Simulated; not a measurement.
Problem. Each is relaxed and computed with DFT-PBE with PAW potentials. Which alone has an imaginary phonon mode on a q-mesh?
A) AlN, P6_3mc (Pearson symbol hP12)
B) GaN, rock salt
C) BN, NiAs type
D) BiB, rock salt

Solution. C, BN, NiAs type. BN: gap 1.48 eV (indirect), lowest mode -754 cm⁻¹; GaN: gap 0.41 eV (indirect), lowest mode 0 cm⁻¹; AlN: gap 3.80 eV (indirect), lowest mode 0 cm⁻¹; BiB: metal, lowest mode 0 cm⁻¹. Constructed cells (a structure type filled with these elements, in neither database checked): BiB, rock salt. Not the usual ambient phase: BN, NiAs type; GaN, rock salt; AlN, P6_3mc (Pearson symbol hP12). Unstable at this level: BN, NiAs type. All cells were relaxed under the symmetry of their starts (and spin orders); stability against distortions was not tested throughout. Scalar-relativistic: spin–orbit coupling is off unless named, which matters more the heavier the elements.

Potentials: the later of the program's two PAW sets.
